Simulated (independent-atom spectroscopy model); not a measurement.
Model calculation of the angle-resolved photoelectron peak ratio of a uniform film on a substrate, with effective attenuation lengths from TPP-2M inelastic mean free paths (nominal band gaps) corrected for elastic scattering by the single-scattering albedo, Dirac-Hartree-Slater cross sections, magic-angle geometry in the dipole approximation. Angles are from the surface normal. Film WO₃ (6.63 g/cm³) on Si (2.33 g/cm³), photon energy 9251.7 eV, peaks W 3p3/2 (film) and Si 1s (substrate).

Attenuation lengths: 8.01 nm for the film peak in the film, 8.45 nm for the substrate peak in the film and 12.1 nm in the substrate.

Problem. The model is R = R∞·[1 − exp(−d/(L_f cos θ))]/exp(−d/(L_s cos θ)), with L_f and L_s the lengths of the film and substrate peaks in the film, and R∞ = 1.105 the ratio of the two bulk signals. How thick is the film?

| emission angle (°) | film/substrate ratio |
| --- | --- |
| 0 | 0.473 |
| 10 | 0.482 |
| 20 | 0.509 |
| 30 | 0.561 |
| 40 | 0.652 |
| 45 | 0.720 |
| 50 | 0.812 |
| 55 | 0.941 |

Solution. d = 2.9 nm. At normal emission 1 − exp(−d/L_f) = 0.304 and exp(−d/L_s) = 0.710, which gives R ≈ 0.473.
